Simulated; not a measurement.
The relaxed structure here is a generated cell of Te: the first start was made by placing the elements on the sites of a structure type, and the end was not matched to a known phase here, so it may be hypothetical. Known forms of Te include space group No. 152.

The end point of a relaxation of Te. All values below come from PBEsol (plane waves to 420 eV, PAW, scalar-relativistic).

```xyz
1
Lattice="2.1872 -2.2650 0.0000 2.1872 2.2650 0.0000 0.0000 0.0000 3.1480" Properties=species:S:1:pos:R:3 pbc="T T T"
Te     0.0000     0.0000     1.5740
```

**Question.** Determine the symmetry and give the standard cell with its independent sites.

**Answer.** Space group Cmmm (No. 65); a = 4.3743 Å, b = 4.5300 Å, c = 3.1480 Å, α = β = γ = 90.00°

```
atom  site  symmetry       x       y       z
----  ----  --------  ------  ------  ------
Te      2d       mmm  0.5000  0.5000  0.5000
```

**Question.** Give the shortest distances between elements (the closest pairs, up to four, under 3.6 Å).

**Answer.** Te–Te 3.15 Å.

The volume per atom is 31.19 Å³, the band gap is zero (metallic) and the density of states at the Fermi level comes out as about 0.47 states/eV/atom (0.05 eV Fermi–Dirac broadening, 15×15×15 k-mesh).

No spin polarisation in the result.

It was reached from a disturbed copy of a Fd-3m (No. 227) cell (diamond type), against which it lies -0.49 eV/atom.
